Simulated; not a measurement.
Given:

ZnIn2O4:
Space group I-4 (No. 82); a = 4.6964 Å, b = 4.6964 Å, c = 10.0269 Å, α = 90.00°, β = 90.00°, γ = 90.00°

```tsv
atom	site	symmetry	x	y	z
In	2b	-4..	0.0000	0.0000	0.5000
In	2d	-4..	0.5000	0.0000	0.2500
Zn	2a	-4..	0.0000	0.0000	0.0000
O	8g	1	0.2780	0.2403	0.3870
```
(The calculation used a cell of 7 atoms; values per cell refer to that cell.)

This is the PBEsol-relaxed structure.

Task: All from the unnamed program at the PBEsol level (PAW), unless another level is named. Estimate the highest zone-centre frequency (without LO–TO term).

Result: 18.07 THz.

Task: And the bulk modulus (Birch–Murnaghan fit)?

Result: 65.9 GPa.

A made-up cell: these elements were put on the sites of a structure type; neither database checked (COD, Materials Project) lists it. Whether it is the stable phase at ambient conditions was not checked. The cell was relaxed with PBEsol under the symmetry of its start; of distortions, only those at the zone centre were tested.

Potentials: the earlier of the program's two PAW sets. The files were generated under PBE; for other functionals the program regenerates the frozen cores, and for LDA and PBEsol the local potential too.
